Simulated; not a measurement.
A starting guess for ZnInNO:

```
CELL_PARAMETERS angstrom
      3.42900     0.00000     0.00000
     -1.71450     2.96960     0.00000
      0.00000     0.00000     5.57520
ATOMIC_POSITIONS crystal
  In 0.33333 0.66667 0.50716
  Zn 0.66667 0.33333 0.99731
  O  0.33333 0.66667 0.10860
  N  0.66667 0.33333 0.63692
```

Problem. What pressure and largest force component does plane-wave PAW r²SCAN find here?

Solution. -2.9 GPa and 0.47 eV/Å.

Problem. Cell and atoms are relaxed under the start's symmetry. What changes?

Solution. The volume shrinks by 2.0 % and the energy changes by -11 meV/atom; space group P3m1. Structure at the end of this first relaxation, on a coarse k-mesh:
```
CELL_PARAMETERS angstrom
      3.44990     0.00000     0.00000
     -1.72495     2.98770     0.00000
      0.00000     0.00000     5.39574
ATOMIC_POSITIONS crystal
  In 0.33333 0.66667 0.51091
  Zn 0.66667 0.33333 0.99699
  O  0.33333 0.66667 0.11121
  N  0.66667 0.33333 0.63088
```

The start of the workflow was typed in or built on a structure type; neither database checked (COD, Materials Project) lists it. Its standing as an ambient phase is unchecked. Symmetry was held in the r²SCAN relaxation; its stability against distortions is not shown here.

Potentials: the earlier of the program's two PAW sets. The files were generated under PBE; for other functionals the program regenerates the frozen cores, and for LDA and PBEsol the local potential too.
